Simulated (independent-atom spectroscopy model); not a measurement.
Model calculation of the angle-resolved photoelectron peak ratio of a uniform film on a substrate, with effective attenuation lengths from TPP-2M inelastic mean free paths (nominal band gaps) corrected for elastic scattering by the single-scattering albedo, Dirac-Hartree-Slater cross sections, magic-angle geometry in the dipole approximation. Angles are from the surface normal. Film MgF₂ (2.94 g/cm³) on GaN (6.15 g/cm³), photon energy 1486.7 eV, peaks Mg 1s (film) and Ga 2p3/2 (substrate).

Attenuation lengths: 0.691 nm for the film peak in the film, 1.15 nm for the substrate peak in the film and 0.707 nm in the substrate.

Question: The model is R = R∞·[1 − exp(−d/(L_f cos θ))]/exp(−d/(L_s cos θ)), with L_f and L_s the lengths of the film and substrate peaks in the film, and R∞ = 0.3375 the ratio of the two bulk signals. How thick is the film?

| emission angle (°) | film/substrate ratio |
| --- | --- |
| 0 | 2.90 |
| 10 | 3.00 |
| 20 | 3.35 |
| 30 | 4.11 |
| 40 | 5.74 |
| 45 | 7.30 |
| 50 | 9.95 |
| 55 | 15.0 |

Answer: d = 2.5 nm. At normal emission 1 − exp(−d/L_f) = 0.973 and exp(−d/L_s) = 0.113, which gives R ≈ 2.90.
